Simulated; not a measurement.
An input:

Input:
```yaml
crystal:
  lattice:
    - [1.4949166173, 0.8630905114, 6.2094930691]
    - [-1.4949166173, 0.8630905114, 6.2094930691]
    - [0.0, -1.7261810229, 6.2094930691]
  atoms:
    - { symbol: Ir, position: [0.5, 0.5, 0.5] }
    - { symbol: Pt, position: [0.0, 0.0, 0.0] }
    - { symbol: N, position: [0.8938336703, 0.8938336703, 0.8938336703] }
    - { symbol: N, position: [0.1061663297, 0.1061663297, 0.1061663297] }
kpoints:
  mp_grid: { grid: [16, 16, 16] }
basis: { xc_grid: 2 }
hamiltonian:
  xc: pbe
  pseudopotentials: { kind: paw }
scf:
  occupations: { method: gaussian, width: 0.05 }
relax:
  f_tol: 0.01
  max_steps: 60
  cell: { stress_tol: 0.015 }
output: { eigenvalues: true }
```

### Question
How many symmetry operations and irreducible k-points will the run report?

### Answer
12 operations, 417 of 4096 k-points.

### Question
With a cutoff of 420 eV, how many plane waves at Γ?

### Answer
915.

It took about 70 core-seconds (a rough figure) on shared server cores.

Space group R-3m. The start of the workflow was typed in or built on a structure type; neither database checked (COD, Materials Project) lists it. Its standing as an ambient phase is unchecked. Symmetry was held in the PBE relaxation; its stability against distortions is not shown here. The run is not spin-polarised. Its formation energy is positive at this level, so the cell may be metastable or incomplete. Scalar-relativistic: spin–orbit coupling is off unless named, which matters more the heavier the elements.

Potentials: the later of the program's two PAW sets.

The program is a plane-wave DFT code.
